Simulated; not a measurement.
InSe:
```xyz
8
Lattice="4.0872 0.0000 0.0000 -2.0436 3.5397 0.0000 0.0000 0.0000 18.6508" Properties=species:S:1:pos:R:3 pbc="T T T"
In     0.0000     0.0000    10.7382
In     0.0000     0.0000     7.9126
In     0.0000     2.3598    17.2380
In     0.0000     2.3598     1.4128
Se     2.0436     1.1799    15.9650
Se     2.0436     1.1799     2.6858
Se     0.0000     2.3598    12.0113
Se     0.0000     2.3598     6.6395
```

Relaxed with PBE. Special points in fractions of this cell's reciprocal vectors: Γ (0.000, 0.000, 0.000); M (0.500, 0.000, 0.000); K (0.333, 0.333, 0.000); A (0.000, 0.000, 0.500); L (0.500, 0.000, 0.500); H (0.333, 0.333, 0.500).

Q: List the band energies nearest the valence-band maximum at these points for DFT-PBE with PAW potentials.

A: In eV from the valence-band maximum; about four levels below and three above (degenerate sets whole), none deeper than 8.9 eV; points with the same levels are listed once.

```
k                                below                above
-  -----------------------------------  -------------------
Γ               -0.84 -0.84 -0.75 0.00       0.78 1.44 2.27
M              -1.77 -1.72 -1.29 -1.20       1.75 1.84 1.92
K              -1.62 -1.61 -1.40 -1.38       2.26 2.27 2.60
A  -0.85 -0.85 -0.85 -0.85 -0.44 -0.43  1.17 1.18 2.30 2.31
L              -1.74 -1.74 -1.24 -1.22       1.71 1.78 1.98
H              -1.67 -1.61 -1.40 -1.35       2.23 2.27 2.60
```

Space group P-6m2. The first step of the workflow began from a Materials Project structure, measured or hypothetical; the Crystallography Open Database copy checked does not list it. It is not the phase usual at ambient conditions (space group No. 194). Symmetry was held in the PBE relaxation; whether a distortion lowers the energy is not shown. A crystal of weakly bound layers computed without a dispersion correction: the cell and the soft elastic constants depend strongly on that. Scalar-relativistic: spin–orbit coupling is off unless named, which matters more the heavier the elements.

Potentials: the later of the program's two PAW sets.
